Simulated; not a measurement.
The relaxed structure here is a generated cell of NbRu: the first start was made by a random draw of sites in a space group, and the end was not matched to a known phase here, so it may be hypothetical.

A relaxed structure of NbRu. These are PBE (plane waves to 420 eV, PAW, scalar-relativistic) values and carry that method's errors.

```xyz
8
Lattice="4.8023 0.0000 0.0000 0.0000 4.8023 0.0000 0.0000 0.0000 6.4266" Properties=species:S:1:pos:R:3 pbc="T T T"
Nb     0.0000     1.5843     0.0000
Nb     0.0000     3.2180     3.2133
Nb     3.2180     0.0000     4.8199
Nb     1.5843     0.0000     1.6066
Ru     1.1102     1.1102     4.0166
Ru     3.6920     3.6920     0.8033
Ru     3.6920     1.1102     2.4100
Ru     1.1102     3.6920     5.6233
```

Q: Find the space group and the Wyckoff positions (tolerance 0.01 Å).

A: Space group P4₃22 (No. 95); a = b = 4.8023 Å, c = 6.4266 Å, α = β = γ = 90.00°

```tsv
atom	site	symmetry	x	y	z
Nb	4a	.2.	0.0000	0.3299	0.0000
Ru	4c	..2	0.2312	0.2312	0.6250
```

Q: Give the shortest distances between elements (the closest pairs, up to four, under 3.6 Å).

A: Nb–Ru 2.51 Å; Ru–Ru 2.74 Å; Nb–Nb 2.76 Å.

| Property | Result |
|---|---|
| Volume per atom | 18.53 Å³ |
| Band gap | zero (metallic) |
| Density of states at the Fermi level | about 1.2 states/eV/atom (0.05 eV Fermi–Dirac broadening, 10×10×7 k-mesh) |

No spin polarisation in the result.

The run could not lose the symmetry of its start: the end is stationary, and may be a saddle point rather than a minimum.
